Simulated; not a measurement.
Values for one crystal, relaxed and computed with LDA in a plane-wave PAW code; other levels are named.

```yaml
volume_per_atom: 5.75 Å³
band_gap: 5.48 eV (indirect)
smallest_direct_gap_on_the_standard_path: 7.57 eV
debye_temperature_from_the_elastic_constants: 1930 K
Bulk modulus (Birch–Murnaghan fit): 402 GPa
dynamical_stability_on_the_path: stable (no imaginary branch)
Vibrational entropy at 300 K: 3.3 J/(K·mol of atoms)
```

### Question
Which of these materials gives this?
A. B2O3, P3_121 (B on 6c, O on 6c, O on 3a)
B. BN, P6_3mc (B on 2a, B on 2b, N on 2a, N on 2b)
C. RbVN2, I-42d (Rb on 4b, V on 4a, N on 8d)
D. TaNO, C2/m (Pearson symbol mS24)

### Answer
B, BN, P6_3mc (B on 2a, B on 2b, N on 2a, N on 2b)

A made-up cell: these elements were put on the sites of a structure type. Its sites differ from those of the usual phase in this space group: another stacking or structure type. Symmetry was held in the LDA relaxation.

Potentials: the later of the program's two PAW sets.
